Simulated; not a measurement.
**CsCl-type RaGa**

The computed numbers are results of PBE, scalar-relativistic (no spin polarisation) in a plane-wave PAW code at 600 eV, 8×8×8 k-mesh, Gaussian smearing of 0.05 eV; PAW files: the program's generated set soft_2.

```cif
data_structure
_symmetry_space_group_name_H-M 'P 1'
_symmetry_Int_Tables_number 1
_cell_length_a 4.2018
_cell_length_b 4.2018
_cell_length_c 4.2018
_cell_angle_alpha 90.000
_cell_angle_beta 90.000
_cell_angle_gamma 90.000
_cell_volume 74.18
loop_
_atom_site_label
_atom_site_type_symbol
_atom_site_fract_x
_atom_site_fract_y
_atom_site_fract_z
_atom_site_occupancy
Ra1 Ra 0.00000 0.00000 0.00000 1
Ga1 Ga 0.50000 0.50000 0.50000 1
```

This is a trial structure made by placing the elements on a prototype's sites, so it needn't be the stable form.

The cell above was scaled in volume, its shape and atoms being fixed by the lattice's symmetry. Energies are counted from the cell above.

The cell is relaxed to zero pressure at this level.

```
V (Å³/atom)  ΔE (meV/atom)  P from the stress (GPa)
     35.051           8.24                     1.38
     35.608           4.25                     0.97
     36.349           1.03                     0.47
     37.091           0.00                     0.01
     37.833           1.00                    -0.40
     38.575           3.82                    -0.77
     39.688          11.01                    -1.24
     40.800          21.23                    -1.64
```

Question: Do the energies and the pressures agree? Compare −ΔE/ΔV between neighbouring points (1 meV/Å³ = 0.1602 GPa) with the mean of their pressures.

Answer: 
```tsv
interval (Å³/atom)	−ΔE/ΔV (GPa)	mean P (GPa)
35.05 to 35.61	1.1	1.2
35.61 to 36.35	0.7	0.7
36.35 to 37.09	0.2	0.2
37.09 to 37.83	-0.2	-0.2
37.83 to 38.57	-0.6	-0.6
38.57 to 39.69	-1.0	-1.0
39.69 to 40.80	-1.5	-1.4
```
They differ by 0.03 GPa at most.

Question: What do the two routes give for V0, B0 and B0′?

Answer: A third-order Birch–Murnaghan fit of the energies: V0 = 37.08 Å³/atom, B0 = 22 GPa, B0′ = 4.3. A polynomial of P in ln V, with B = −dP/d ln V at P = 0: V0 = 37.11 Å³/atom, B0 = 22 GPa, B0′ = 4.3.

B0·V0 = 21.6 GPa × 37.08 Å³ = 4.99 eV/atom sets the scale: near the minimum ΔE ≈ ½ B0 V0 x², with x = V/V0 − 1, and a pressure of 0.22 GPa squeezes the volume by about 1 %. At the ends of the curve: x = −5.5 % predicts 7.5 meV/atom and the run gives 8.2; x = +10.0 % predicts 25.2 meV/atom and the run gives 21.2. The lopsidedness is anharmonic: atoms resist being pushed together more than being pulled apart.

These numbers lack spin–orbit coupling. The run is a metal.

Run times: 8 of the runs behind this (PBE single point; inputs of 2 atoms) took 4.8 to 29 s of wall time each (median 5.9 s), on 2 threads (processor not recorded). The program was a development build.
